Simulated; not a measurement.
An input:

Input:
```yaml
crystal:
  lattice:
    - [0.0, 1.96, 1.96]
    - [1.96, 0.0, 1.96]
    - [1.96, 1.96, 0.0]
  atoms:
    - { symbol: Pt, position: [0.0, 0.0, 0.0] }
kpoints:
  mp_grid: { grid: [14, 14, 14] }
basis: { xc_grid: 2 }
hamiltonian:
  xc: pbesol
  pseudopotentials: { paw: { folder: ./paw }, kind: paw }
scf:
  occupations: { method: gaussian, width: 0.1 }
relax:
  f_tol: 0.02
  max_steps: 150
  cell: {}
output: { eigenvalues: true }
```

How many symmetry operations and irreducible k-points will the run report?

48 operations, 104 of 2744 k-points.

With a cutoff of 420 eV, how many plane waves at Γ?

283.

It took about 6 core-seconds (a rough figure) on shared server cores.

Space group Fm-3m (fcc (Cu type)). The cell was relaxed with PBEsol under the symmetry of its start. The run is not spin-polarised. Scalar-relativistic: spin–orbit coupling is off unless named, which matters more the heavier the elements.

Potentials: the earlier of the program's two PAW sets. The files were generated under PBE; for other functionals the program regenerates the frozen cores, and for LDA and PBEsol the local potential too.

The program is a plane-wave DFT code.
